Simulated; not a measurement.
**Profile along the W–C line in W2C (space group Pbcn)**

W$_{2}$C (space group Pbcn)

```yaml
crystal:
  lattice:
    - [4.71013, 0.00000, 0.00000]
    - [0.00000, 6.04508, 0.00000]
    - [0.00000, 0.00000, 5.18352]
  atoms:
    - { symbol: W, position: [0.24427, 0.12330, 0.08090] }
    - { symbol: W, position: [0.75573, 0.87670, 0.91910] }
    - { symbol: W, position: [0.25573, 0.37670, 0.58090] }
    - { symbol: W, position: [0.74427, 0.62330, 0.41910] }
    - { symbol: W, position: [0.74427, 0.37670, 0.91910] }
    - { symbol: W, position: [0.25573, 0.62330, 0.08090] }
    - { symbol: W, position: [0.75573, 0.12330, 0.41910] }
    - { symbol: W, position: [0.24427, 0.87670, 0.58090] }
    - { symbol: C, position: [0.50000, 0.12167, 0.75000] }
    - { symbol: C, position: [0.50000, 0.87833, 0.25000] }
    - { symbol: C, position: [0.00000, 0.37833, 0.25000] }
    - { symbol: C, position: [0.00000, 0.62167, 0.75000] }
```

Fields along a shortest W–C line of a (010) plane (2.10 Å), from W to C, interpolated on the slice's grid (step about 0.2 Å). The numbers are results of PBEsol (plane waves to 420 eV, PAW, scalar-relativistic), not measurements. k mesh 8×6×7. Inside the PAW spheres the values are not all-electron values, and peaks at nuclei hang on which shells count as valence. Spin-orbit coupling is left out, though W is heavy. This structure of W2C comes from the Materials Project and wasn't matched to a measured cell, so whether it has been observed is unchecked. W2C is run without spin polarisation. W2C was relaxed with its symmetry unable to fall.

```tsv
distance from W (Å)	valence electron density (e/Å³)	electron localisation function
0.00	3.84	x
0.21	4.65	x
0.42	5.27	0.61
0.63	3.47	0.69
0.84	1.53	0.41
1.05	0.80	0.29
1.26	0.84	0.60
1.47	1.20	0.75
1.68	1.64	0.55
1.89	1.79	x
2.10	1.73	x
```

x: too close to a nucleus for the ELF to mean much.

Density on the W–C line (2.10 Å) at its density minimum, 1.1 Å from W: 0.76 e/Å³. ELF at that point: 0.3.
